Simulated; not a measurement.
N:
```cif
data_N4
_chemical_formula_sum 'N4'
_space_group_name_H-M_alt 'P42/mnm'
_space_group_IT_number 136
_space_group_name_Hall '-P 4n 2n'
_cell_length_a 4.47922
_cell_length_b 4.47922
_cell_length_c 5.79734
_cell_angle_alpha 90.000
_cell_angle_beta 90.000
_cell_angle_gamma 90.000
loop_
_atom_site_label
_atom_site_type_symbol
_atom_site_symmetry_multiplicity
_atom_site_Wyckoff_symbol
_atom_site_fract_x
_atom_site_fract_y
_atom_site_fract_z
_atom_site_occupancy
N1 N 4 f 0.08698 0.08698 0.00000 1
```

This is the PBE-relaxed structure.

All from DFT-PBE with PAW potentials, unless another level is named. Estimate the band gap.

7.42 eV (indirect).

Predict the smallest direct gap on the standard path.

7.50 eV.

Give the conduction-band minimum.

at Γ.

What about the valence-band maximum?

at A.

Space group P4_2/mnm. The first step of the workflow began from a Materials Project structure, measured or hypothetical; the Crystallography Open Database copy checked does not list it. It is not the usual solid phase (space group No. 205). Symmetry was held in the PBE relaxation; whether a distortion lowers the energy is not shown. The substance is a gas or liquid at ambient conditions. A crystal of weakly bound molecules computed without a dispersion correction: the cell and the soft elastic constants depend strongly on that.

Potentials: the later of the program's two PAW sets.
